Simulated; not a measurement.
MgF2 (rutile, P4_2/mnm) at seven volumes, DFT-LDA with PAW potentials, shape and atoms relaxed at each. One row is withheld.

```json
[
 {"V (Å³/atom)": "9.480", "P (GPa)": "13.03", "gap on the k-mesh (eV)": "7.78"},
 {"V (Å³/atom)": "9.793", "P (GPa)": "7.95", "gap on the k-mesh (eV)": "7.54"},
 {"V (Å³/atom)": "10.105", "P (GPa)": "3.65", "gap on the k-mesh (eV)": "7.31"},
 {"V (Å³/atom)": "10.418", "P (GPa)": "0.00", "gap on the k-mesh (eV)": "7.09"},
 {"V (Å³/atom)": "10.730", "P (GPa)": "-3.10", "gap on the k-mesh (eV)": "6.89"},
 {"V (Å³/atom)": "11.043", "P (GPa)": "?", "gap on the k-mesh (eV)": "?"},
 {"V (Å³/atom)": "11.355", "P (GPa)": "-7.90", "gap on the k-mesh (eV)": "6.52"}
]
```

**Question.** Fit the shown pressures and predict the withheld one.

**Answer.** P = (3/2)B₀(x^(7/2) − x^(5/2))[1 + (3/4)(B′ − 4)(x − 1)] with x = (V₀/V)^(2/3). Least squares on the six rows gives V₀ = 10.418 Å³/atom, B₀ = 112 GPa, B′ = 4.53. At V = 11.043, x = 0.9619 and P = -5.72 GPa. The run itself gave -5.71 GPa.

**Question.** Do the same for the gap.

**Answer.** A parabola in y = ln(V/V₀) gives E_g = 7.09 + (-7.0)y + (4)y² eV; at y = 0.0583 that is 6.70 eV. The run gave 6.70 eV.

The cell was relaxed with LDA under the symmetry of its start.

Potentials: the later of the program's two PAW sets.
